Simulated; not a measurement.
The elements of this relaxed trial crystal are hidden behind letters.

```
lattice vectors (Å)
   0.0000    2.1340    2.1340
   2.1340    0.0000    2.1340
   2.1340    2.1340    0.0000
fractional positions
X 0.0000 0.0000 0.0000
Z 0.5000 0.5000 0.5000
```

The calculation used DFT PBE, scalar-relativistic, plane waves, PAW. The final run on the 2-atom cell used 420 eV, a Γ-centred 14×14×14 mesh, 0.02 eV smearing and no spin polarisation.

```
Space group                                 : Fm-3m (No. 225)
Conventional cell                           : a = 4.268 Å
Volume per atom                             : 9.72 Å³
Density                                     : 7.15 g/cm³
Formation energy                            : +0.035 eV/atom
Gap on the 14×14×14 mesh of the 2-atom cell : 0.42 eV
```

Energies are uncorrected and count from the elements' standard states at the same level.

Task: X is a p-block element of period 4 and Z is a p-block element of period 2. Which elements are they?

Result: X = Ga, Z = N, so the formula is GaN, here in the rock salt type. Density times volume gives a mean mass of 7.15 × 9.72/1.6605 = 41.9 u per atom, and this set has 41.9 u. Around Ga lie 6 N at 2.13 Å; N is surrounded by 6 Ga at 2.13 Å. 

Kohn–Sham gaps at this level usually fall short of measured ones. Symmetry constrained the relaxation, so the result can be a saddle point.

Wall-clock times, where recorded: PBE single point (4 atoms), 2.4 s; PBE cell relaxation (2 runs, 2 to 4 atoms), 5.3 to 25 s each. They ran on one thread of Intel Xeon Platinum 8375C (Ice Lake). Launch command: `dft run input.yaml --threads 1 --pin off --max-ram 2560MiB --backend cpu --events-out ev --progress --plain --runs-dir out`. Each time covers all that its run computed. The hosts were shared with other jobs. The program was a development build.
